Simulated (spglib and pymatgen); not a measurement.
An unreduced description of a crystal follows.

```
P2O5
1.0
   -9.19159    -4.88999    -7.20676
    9.19159    -4.88999     0.00000
    9.19159     0.00000     7.20676
O P
20 8
Cartesian
  2.68918  -6.51894  -2.59977
  9.32588  -8.96394   0.62338
 11.08423  -7.74858   1.96932
  8.56996  -2.85859   2.62059
  5.52663  -5.30359  -1.63406
 -1.90661  -4.08823  -2.98000
  4.73008  -4.07395   1.00361
 10.12242  -5.30359   3.26106
  9.35787  -2.85859   5.09835
  4.76207  -7.74858  -3.47135
 -4.46151  -6.53322  -6.20315
  9.32588  -6.53322   0.62338
 13.16576  -2.85859   6.21316
  3.44510  -0.41360   2.60978
  7.28498  -1.62895   4.22676
  7.25299  -5.30359   1.49497
  2.65720  -5.30359   0.13203
  8.04089  -0.41360   6.22397
  6.48844  -7.74858  -0.34232
 11.88077  -4.08823   4.60699
  3.66735  -7.74858  -2.53563
  9.69887  -7.74858   1.53576
  3.75192  -5.30359   1.06775
  6.91198  -0.41360   5.13914
  8.34771  -5.30359   0.55924
 11.50778  -5.30359   3.69462
  5.10308  -2.85859   0.09124
  8.26315  -2.85859   4.16262
```

Reduce this cell to its standard setting and name the space group.

Orthorhombic, point group mmm, Pearson symbol oP28; the primitive cell holds 28 atoms. Sites, in one of the equivalent choices of origin:

Space group Pnma (No. 62); a = 9.1916 Å, b = 4.8900 Å, c = 7.2068 Å, α = 90.00°, β = 90.00°, γ = 90.00°

```json
[
 {"atom": "P", "site": "4c", "symmetry": ".m.", "x": "0.2454", "y": "0.2500", "z": "0.7147"},
 {"atom": "P", "site": "4c", "symmetry": ".m.", "x": "0.4016", "y": "0.2500", "z": "0.3502"},
 {"atom": "O", "site": "4c", "symmetry": ".m.", "x": "0.2212", "y": "0.7500", "z": "0.0008"},
 {"atom": "O", "site": "4c", "symmetry": ".m.", "x": "0.1355", "y": "0.7500", "z": "0.3446"},
 {"atom": "O", "site": "4c", "symmetry": ".m.", "x": "0.0523", "y": "0.2500", "z": "0.0896"},
 {"atom": "O", "site": "8d", "symmetry": "1", "x": "0.3610", "y": "0.0015", "z": "0.2236"}
]
```

The structure is the DFT-relaxed one (GGA, GGA+U or r2SCAN) of Materials Project entry mp-2173. (spglib and pymatgen; tolerance 0.01 Å.)
